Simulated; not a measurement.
## CaSn2O5: ¹⁷O NMR of the central transition

Cell: a computed structure from the Materials Project (it need not be an observed phase).

Space group Cmcm (No. 63); a = 4.0011, b = 10.9183, c = 10.8637 Å.

| site | Wyckoff | site symmetry | x | y | z |
| --- | --- | --- | --- | --- | --- |
| Ca | 4c | m2m | 0.5000 | 0.3074 | 0.7500 |
| Sn | 8f | m.. | 0.5000 | 0.6318 | 0.5629 |
| O7 | 4c | m2m | 0.5000 | 0.3015 | 0.2500 |
| O9 | 8f | m.. | 0.5000 | 0.8057 | 0.0532 |
| O13 | 8f | m.. | 0.5000 | 0.4526 | 0.6092 |

One atom of each set is listed; the run and its k-mesh use a cell of 16 atoms with edges of 5.81, 5.81, 10.86 Å.

Method: Kohn–Sham DFT, PBE, plane waves and PAW, scalar-relativistic, 420 eV cutoff, Γ-centred 6×6×2 k-points, Fermi–Dirac smearing 0.02 eV.

¹⁷O has I = 5/2 and Q = -25.58 mb (Pyykkö 2018); at 16.4 T its Larmor frequency is ν₀ = 94.7 MHz. Only the quadrupole interaction is simulated: positions count from each site's isotropic chemical shift, and J coupling is left out, as are shift anisotropy and dipolar coupling, which fast spinning averages.

**Question.** Simulate the second-order pattern (fast magic-angle spinning, Gaussian broadening 0.2 kHz) of site O13 (2 Sn at 2.02–2.08 Å, 1 Ca at 2.20 Å).

**Answer.** The calculation gives C_Q = -5.01 MHz and η = 0.66, so ν_Q = 0.752 MHz and the centre of gravity lies at -19.3 ppm (-1.82 kHz).

```tsv
offset (kHz)	height
-4.470	0
-4.268	4
-4.067	9
-3.865	9
-3.663	16
-3.462	25
-3.260	27
-3.059	29
-2.857	33
-2.655	37
-2.454	55
-2.252	100
-2.051	84
-1.849	79
-1.648	91
-1.446	82
-1.244	63
-1.043	53
-0.841	47
-0.640	43
-0.438	40
-0.236	35
-0.035	14
0.167	0
```

Without spin–orbit coupling (the program notes it for Sn) the gradients can shift by some per cent, and by up to a factor of two, as the program warns.

The run took 44 s of wall time (44 s of CPU time) and 0.74 GiB at its peak, on 1 thread of Arm Neoverse V2 (aarch64; 8 cores open to the job, memory cap 2.5 GiB, no GPU), a shared host with a load of 0.4 a core.
